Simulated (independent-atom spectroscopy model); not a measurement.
Simulated microprobe data: single-scattering Monte Carlo (8000 tracks, Dirac elastic cross sections, Joy-Luo stopping), k-ratios against notional pure-element standards, absorption on the way out, no fluorescence or Coster-Kronig feeding. H to Be give no line.

Q: At 10 keV and take-off angle 52.5° a compound of density 5.243 g/cm³ gives the k-ratios In Lα 0.407, Ga Lα 0.109, As Lα 0.352. It holds only these elements. What is its simplest formula?

A: The composition follows by iterating the matrix correction: In₂GaAs₃, with mass fractions In 43.8 %, Ga 13.3 %, As 42.9 %. The matrix corrections, mass fraction over k-ratio, are In 1.08, Ga 1.22, As 1.22; the escaping fractions of the generated X-rays are In 0.94, Ga 0.68, As 0.71.

Run: 0.46 s of CPU time on 1 thread of Intel(R) Xeon(R) Processor @ 2.60GHz (shared host), peak memory 0.87 GiB. The time includes the standards where they had not yet been cached.
